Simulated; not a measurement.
PbI₂:
```
CELL_PARAMETERS angstrom
      4.59404     0.00000     0.00000
     -2.29702     3.97855     0.00000
      0.00000     0.00000     7.12778
ATOMIC_POSITIONS crystal
  Pb 0.00000 0.00000 0.00000
  I  0.33333 0.66667 0.26242
  I  0.66667 0.33333 0.73758
```

Relaxed with r²SCAN+D4. Special points in fractions of this cell's reciprocal vectors: Γ (0.000, 0.000, 0.000); M (0.500, 0.000, 0.000); K (0.333, 0.333, 0.000); A (0.000, 0.000, 0.500); L (0.500, 0.000, 0.500); H (0.333, 0.333, 0.500).

Question: List the band energies nearest the valence-band maximum at these points for plane-wave PAW r²SCAN+D4.

Answer: In eV from the valence-band maximum; about four levels below and three above (degenerate sets whole), none deeper than 8.9 eV; points with the same levels are listed once.

```csv
k,below,above
Γ,-0.99 -0.99 -0.89 -0.89 -0.72,2.88 3.69 3.69
M,-2.01 -1.47 -0.77 -0.38,3.30 4.07 5.04
K,-2.26 -1.52 -1.52 -0.61,4.62 4.62 4.91
A,-1.11 -1.11 -0.74 -0.74 0.00,2.67 3.54 3.54
L,-1.68 -1.25 -1.08 -0.67,3.62 4.12 4.46
H,-2.56 -0.78 -0.78 -0.09,3.79 3.79 4.54
```

Space group P-3m1 (CdI2 type). Symmetry was held in the r²SCAN+D4 relaxation; of distortions, only those at the zone centre were tested. Scalar-relativistic: spin–orbit coupling is off unless named, which matters more the heavier the elements.

Potentials: the later of the program's two PAW sets.
